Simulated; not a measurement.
In DFT-PBE with PAW potentials, TeMo in the orthorhombic phase (Cmcm; Te on 4c, Mo on 4c) relaxes to a = 3.586 Å, b = 10.094 Å, c = 4.517 Å. Its formation energy from the elements is 0.36 eV/atom, with no fitted shifts.

Electronic character: metallic (no gap).

The start of the workflow was typed in or built on a structure type; neither database checked (COD, Materials Project) lists it. Its standing as an ambient phase is unchecked. Symmetry was held in the PBE relaxation; its stability against distortions is not shown here. The run is not spin-polarised. Its formation energy is positive at this level, so the cell may be metastable or incomplete. The references are the lowest solids computed at this level, not always the standard phases. Scalar-relativistic: spin–orbit coupling is off unless named, which matters more the heavier the elements.

Potentials: the later of the program's two PAW sets.
